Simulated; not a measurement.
The relaxed structure here is a generated cell of Mo: the first start was made by placing the elements on the sites of a structure type, and the end was not matched to a known phase here, so it may be hypothetical. Known forms of Mo include space group No. 229.

A relaxed structure of Mo. Calculation: r2SCAN (plane waves to 500 eV, PAW, scalar-relativistic).

```
CELL_PARAMETERS angstrom
     -1.56525     1.56525     3.73754
      1.56525    -1.56525     3.73754
      1.56525     1.56525    -3.73754
ATOMIC_POSITIONS crystal
  Mo 0.16112 0.16112 0.00000
  Mo 0.83888 0.83888 0.00000
```

Task: Determine the symmetry and give the standard cell with its independent sites.

Result: Space group I4/mmm (No. 139); a = b = 3.130 Å, c = 7.475 Å, α = β = γ = 90.00°

```tsv
atom	site	symmetry	x	y	z
Mo	4e	4mm	0.0000	0.0000	0.1611
```

This is the AFLOW prototype A_tI4_139_e (as in Si).

Task: Give the shortest distances between elements (the closest pairs, up to four, under 3.6 Å).

Result: Mo–Mo 2.41 Å.

The volume per atom comes out as 18.31 Å³ and the density is 8.70 g/cm³. The band gap comes out as no gap (metallic) and the density of states at the Fermi level comes out as about 0.60 states/eV/atom (0.05 eV Fermi–Dirac broadening, 21×21×21 k-mesh).

No spin polarisation in the result.

The run could not lose the symmetry of its start, so the end can be a saddle point.
